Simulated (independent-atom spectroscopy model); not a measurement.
# X-ray reflectivity of AlAs / BaTiO₃ / Co / GaN / SiC

Simulated: specular X-ray reflectivity by Parratt recursion with Névot-Croce roughness and Henke factors; no beam divergence or background; θ is the grazing angle of incidence, not 2θ. Photon energy 8047.8 eV; layers from the top.

```
 layer  density (g/cm³)  thickness (nm)  roughness of its top (nm)
  AlAs             3.67            6.88                       0.26
BaTiO₃              5.9            8.88                       0.28
    Co             7.76            7.86                       0.28
   GaN             5.43            18.1                        0.5
   SiC             3.21       substrate                       0.93
```

| θ (°) | log₁₀ R |
| --- | --- |
| 0.07 | -0.01 |
| 0.09 | -0.01 |
| 0.11 | -0.01 |
| 0.13 | -0.02 |
| 0.15 | -0.02 |
| 0.17 | -0.02 |
| 0.19 | -0.03 |
| 0.21 | -0.04 |
| 0.23 | -0.05 |
| 0.25 | -0.06 |
| 0.27 | -0.08 |
| 0.29 | -0.12 |
| 0.31 | -0.19 |
| 0.33 | -0.37 |
| 0.35 | -0.74 |
| 0.37 | -1.24 |
| 0.39 | -1.86 |
| 0.41 | -1.59 |
| 0.43 | -1.58 |
| 0.45 | -1.90 |
| 0.47 | -2.37 |
| 0.49 | -2.89 |
| 0.51 | -2.90 |
| 0.53 | -2.20 |
| 0.55 | -1.88 |
| 0.57 | -1.82 |
| 0.59 | -1.96 |
| 0.61 | -2.19 |
| 0.63 | -2.30 |
| 0.65 | -2.25 |
| 0.67 | -2.28 |
| 0.69 | -2.42 |
| 0.71 | -2.52 |
| 0.73 | -2.46 |
| 0.75 | -2.43 |
| 0.77 | -2.55 |
| 0.79 | -2.89 |
| 0.81 | -3.56 |
| 0.83 | -3.57 |
| 0.85 | -3.14 |

The reflectivity stays below one half from 0.33° on. Away from its ends the grid shows 5 minima deeper than 0.02 in log₁₀ R, and log₁₀ R is -3.1 at 0.85°.
